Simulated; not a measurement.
Ti2AlC in space group P6_3/mmc (No. 194; Ti on 4f, Al on 2d, C on 2a) at seven volumes, the unnamed program at the PBEsol level (PAW), shape and atoms relaxed at each. One row is withheld.

| V (Å³/atom) | P (GPa) |
|---|---|
| 12.388 | 16.78 |
| 12.796 | 10.29 |
| 13.205 | 4.74 |
| 13.613 | 0.00 |
| 14.022 | -4.05 |
| 14.430 | -7.48 |
| 14.838 | ? |

Question: Fit the shown pressures and predict the withheld one.

Answer: Third-order Birch–Murnaghan: P = (3/2)B₀(x^(7/2) − x^(5/2))[1 + (3/4)(B′ − 4)(x − 1)] with x = (V₀/V)^(2/3). Least squares on the six rows gives V₀ = 13.614 Å³/atom, B₀ = 145.5 GPa, B′ = 4.25. At V = 14.838, x = 0.9442 and P = -10.44 GPa. The run itself gave -10.40 GPa.

The first step of the workflow began from a Materials Project structure, measured or hypothetical; the Crystallography Open Database copy checked does not list it. Its standing as an ambient phase is unchecked. Symmetry was held in the PBEsol relaxation; whether a distortion lowers the energy is not shown. No spin polarisation was allowed.

Potentials: the earlier of the program's two PAW sets. The files were generated under PBE; for other functionals the program regenerates the frozen cores, and for LDA and PBEsol the local potential too.
